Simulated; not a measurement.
Starting cell, PbI2 (CdI2 type):

```
PbI2
1.0
    4.55930     0.00000     0.00000
   -2.27965     3.94847     0.00000
    0.00000     0.00000     6.97268
Pb I
1 2
Direct
  0.00000   0.00000   0.00000
  0.33333   0.66667   0.27092
  0.66667   0.33333   0.72908
```

Two-dimensional scan of atom 1 (Pb, nearest neighbour I at 3.240 Å; its periodic images, 4.6 Å or more away, move with it): u runs along (0.707, 0.707, 0.000), v along (0.000, 0.000, 1.000) (Cartesian). Cell and other atoms are fixed.

All values below come from PBE-D3(BJ) (plane waves to 420 eV, PAW, scalar-relativistic). k mesh 7×7×4 (Γ-centred), Fermi-Dirac smearing 0.05 eV. Compression counts positive. PbI2 was relaxed with its symmetry unable to fall. Spin-orbit coupling is left out, though I and Pb are heavy. The PAW data are the program's earlier set.

Changes of P (GPa) from the point u = 0.000 Å, v = 0.000 Å when one coordinate moves alone (two changes are said to add if the coupling is within 5 % of the smaller one, nearly so within 20 %):

```csv
point,change
"u = 0.000 Å, v = -0.490 Å",1.660
"u = 0.000 Å, v = -0.327 Å",0.752
"u = 0.000 Å, v = -0.163 Å",0.190
"u = -0.490 Å, v = 0.000 Å",1.619
"u = -0.327 Å, v = 0.000 Å",0.711
"u = -0.163 Å, v = 0.000 Å",0.176
"u = 0.163 Å, v = 0.000 Å",0.176
"u = 0.327 Å, v = 0.000 Å",0.711
"u = 0.490 Å, v = 0.000 Å",1.619
"u = 0.000 Å, v = 0.163 Å",0.190
"u = 0.000 Å, v = 0.327 Å",0.752
"u = 0.000 Å, v = 0.490 Å",1.660
```

Task: What is the change at u = 0.163 Å, v = 0.327 Å, where both move, and how far is it from the sum?

Result: The sum of the single changes is 0.176 + (0.752) = 0.928; the calculation gives 0.946, so the coupling contributes 0.018 (under 20 % of the smaller single change, nearly additive).

Task: Do the two effects add at u = -0.490 Å, v = -0.490 Å? Give the computed change.

Result: The sum of the single changes is 1.619 + (1.660) = 3.279; the calculation gives 3.475, so the coupling contributes 0.196 (under 20 % of the smaller single change, nearly additive).

Task: Do the two effects add at u = -0.327 Å, v = 0.327 Å? Give the computed change.

Result: The sum of the single changes is 0.711 + (0.752) = 1.463; the calculation gives 1.630, so the coupling contributes 0.167 (over 20 % of the smaller single change, not additive).

(For displaced atoms, the force is minus the slope of the energy, and its curvature is a force constant, which sets phonon frequencies.)
